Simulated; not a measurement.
Cells of TaN relaxed with r2SCAN (plane waves to 500 eV, PAW, scalar-relativistic), each with a space-group label. One label is wrong.

**A**, labelled Pmmn (No. 59)
```xyz
4
Lattice="3.0455 0.0000 0.0000 0.0000 3.0455 0.0000 0.0000 0.0000 5.6703" Properties=species:S:1:pos:R:3 pbc="T T T"
N      0.0000     1.5228     2.8352
N      1.5228     0.0000     0.0000
Ta     0.0000     0.0000     4.2527
Ta     0.0000     0.0000     1.4176
```

**B**, labelled I4₁md (No. 109)
```yaml
crystal:
  lattice:
    - [-1.45080, 1.45080, 5.11984]
    - [1.45080, -1.45080, 5.11984]
    - [1.45080, 1.45080, -5.11984]
  atoms:
    - { symbol: Ta, position: [0.24875, 0.24875, 0.00000] }
    - { symbol: Ta, position: [0.99875, 0.49875, 0.50000] }
    - { symbol: N, position: [0.66725, 0.66725, 0.00000] }
    - { symbol: N, position: [0.41725, 0.91725, 0.50000] }
```

**C**, labelled P6/mmm (No. 191)
```
CELL_PARAMETERS angstrom
      5.23508     0.00000     0.00000
     -2.61754     4.53372     0.00000
      0.00000     0.00000     2.90780
ATOMIC_POSITIONS crystal
  N  0.50000 0.00000 0.00000
  N  0.50000 0.50000 0.00000
  N  0.00000 0.50000 0.00000
  Ta 0.00000 0.00000 0.00000
  Ta 0.33333 0.66667 0.50000
  Ta 0.66667 0.33333 0.50000
```

**D**, labelled Fm-3m (No. 225)
```
CELL_PARAMETERS angstrom
      0.00000     2.19799     2.19799
      2.19799     0.00000     2.19799
      2.19799     2.19799     0.00000
ATOMIC_POSITIONS crystal
  Ta 0.00000 0.00000 0.00000
  N  0.50000 0.50000 0.50000
```

Q: Which label is wrong, and what should it be (tolerance 0.01 Å)?

A: A: its symmetry is P4₂/mmc (No. 131), tP4; a = b = 3.046 Å, c = 5.670 Å, α = β = γ = 90.00°.

Each run could gain symmetry but not lose that of its start, so entries can be saddle points. From databases, or of a type measured for this composition: Fm-3m, cF8, rock salt type, non-magnetic; the others are generated cells (placed on structure types, drawn at random, substituted or restacked) that were not matched to a known phase here.

No spin polarisation in the result.
